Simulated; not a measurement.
Ta (diamond, Fd-3m) at seven volumes, plane-wave PAW PBEsol, scaled uniformly. One row is withheld.

```
V (Å³/atom)  P (GPa)
-----------  -------
24.582          8.31
25.392          5.18
26.203          2.42
27.013          0.00
27.823         -2.12
28.634             ?
29.444         -5.67
```

Problem. Fit the shown pressures and predict the withheld one.

Solution. P = (3/2)B₀(x^(7/2) − x^(5/2))[1 + (3/4)(B′ − 4)(x − 1)] with x = (V₀/V)^(2/3). Least squares on the six rows gives V₀ = 27.014 Å³/atom, B₀ = 75.7 GPa, B′ = 3.24. At V = 28.634, x = 0.9619 and P = -4.01 GPa. The run itself gave -4.00 GPa.

The start of the workflow was typed in or built on a structure type; neither database checked (COD, Materials Project) lists it. It is not the phase usual at ambient conditions (space group No. 229). Symmetry was held in the PBEsol relaxation. At this level the phase is mechanically unstable. The run is not spin-polarised. Spin–orbit coupling is left out wherever it is not named.

Potentials: the earlier of the program's two PAW sets. The files were generated under PBE; for other functionals the program regenerates the frozen cores, and for LDA and PBEsol the local potential too.
